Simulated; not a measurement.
CsCl:
```yaml
crystal:
  lattice:
    - [0.00000, 3.53847, 3.53847]
    - [3.53847, 0.00000, 3.53847]
    - [3.53847, 3.53847, 0.00000]
  atoms:
    - { symbol: Cs, position: [0.00000, 0.00000, 0.00000] }
    - { symbol: Cl, position: [0.50000, 0.50000, 0.50000] }
```

Tensor components refer to the Cartesian frame of this cell.

Q: Give the high-frequency dielectric tensor and the Born effective charge tensors of the independent atoms from DFPT, PBE (plane waves, PAW).

A: 
ε∞:
```
2.36  0.00  0.00
0.00  2.36  0.00
0.00  0.00  2.36
```
Z* of atom 1 (Cs), rows: field, columns: displacement, in e:
```
1.24  0.00  0.00
0.00  1.24  0.00
0.00  0.00  1.24
```
Z* of atom 2 (Cl), rows: field, columns: displacement, in e:
```
-1.24   0.00   0.00
 0.00  -1.24   0.00
 0.00   0.00  -1.24
```

Static charges for comparison (Bader): Cs1 +0.85, Cl2 -0.85 e. Born charges measure polarisation by displacement and can exceed these by far.

Space group Fm-3m (rock salt). The first step of the workflow began from a Materials Project structure, measured or hypothetical; the Crystallography Open Database files this formula in space group No. 225, but the cells were not matched. It is not the phase usual at ambient conditions (space group No. 221). The cell was relaxed with PBE under the symmetry of its start; whether a distortion lowers the energy is not shown. Scalar-relativistic: spin–orbit coupling is off unless named, which matters more the heavier the elements.

Potentials: the later of the program's two PAW sets.
